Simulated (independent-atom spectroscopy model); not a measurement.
**Y₅Sn₃: electron backscattering and penetration**

Material: Y₅Sn₃, density 5.927 g/cm³ (from a cell in the Crystallography Open Database). Simulated by single-scattering Monte Carlo in a thick homogeneous target (6000 tracks per energy, so values carry statistical noise): Dirac partial-wave elastic cross sections of free atoms and continuous slowing down by the Joy-Luo formula, without straggling or secondary electrons. Tracks are followed down to 3 % of the beam energy or 100 eV, whichever is larger.

Beam tilt 70° from the normal.

| beam (keV) | backscatter coefficient | mean exit energy / beam energy | depth holding 99 % of tracks (nm) | median deposition depth (nm) | radius holding 90 % of exits (nm) |
| --- | --- | --- | --- | --- | --- |
| 3 | 0.60 | 0.78 | 74 | 16 | 44 |
| 5 | 0.61 | 0.81 | 160 | 35 | 95 |
| 25 | 0.64 | 0.84 | 2000 | 520 | 1100 |

Run: 0.70 s of CPU time on 1 thread of Intel(R) Xeon(R) Processor @ 2.60GHz (shared host), peak memory 0.87 GiB.
